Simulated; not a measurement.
Rb2AgSbCl6:
```
Rb2AgSbCl6
1.0
    0.00000     5.31423     5.31423
    5.31423     0.00000     5.31423
    5.31423     5.31423     0.00000
Rb Ag Sb Cl
2 1 1 6
Direct
  0.75000   0.75000   0.75000
  0.25000   0.25000   0.25000
  0.50000   0.50000   0.50000
  0.00000   0.00000   0.00000
  0.75140   0.24860   0.24860
  0.24860   0.75140   0.75140
  0.24860   0.75140   0.24860
  0.75140   0.24860   0.75140
  0.24860   0.24860   0.75140
  0.75140   0.75140   0.24860
```

This is the r²SCAN-relaxed structure.

Task: All from the unnamed program at the r²SCAN level (PAW), unless another level is named. Give the Bader charges.

Result: Rb +0.91, Ag +0.65, Sb +1.66, Cl -0.69 e.

Space group Fm-3m. The workflow started from a Materials Project entry (that database holds measured and hypothetical structures alike); the Crystallography Open Database copy checked does not list it. Whether it is the stable phase at ambient conditions was not checked. The cell was relaxed with r²SCAN under the symmetry of its start; whether a distortion lowers the energy is not shown. No spin polarisation was allowed. Scalar-relativistic: spin–orbit coupling is off unless named, which matters more the heavier the elements.

Potentials: the later of the program's two PAW sets.
